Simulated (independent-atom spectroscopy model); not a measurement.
MgZnCu: ion backscattering

Material: MgZnCu, density 5.709 g/cm³ (from a DFT-relaxed cell). Calculated for a thin film: kinematic factor at the mean atomic weight, Rutherford cross section in the laboratory frame with L'Ecuyer screening, area = atoms × cross section. Energy loss, isotope splitting and nuclear resonances are left out, resolution is ideal, and atoms about as light as the ion give no peak.

Conditions: 1.5 MeV ⁴He ions, scattering angle 170°.

```
energy (keV)  assignment  relative intensity  kinematic factor  cross section (b/sr)
         775          Mg                15.3            0.5170                 0.318
        1168          Cu                93.4            0.7785                  1.94
        1176          Zn               100.0            0.7840                  2.08
```

Q: How do the shares of the listed intensity compare with the atomic fractions?

A: Zn: 47.9 % of the intensity, 33.3 % of the atoms; Cu: 44.8 % of the intensity, 33.3 % of the atoms; Mg: 7.3 % of the intensity, 33.3 % of the atoms. The Rutherford cross section grows roughly as Z².
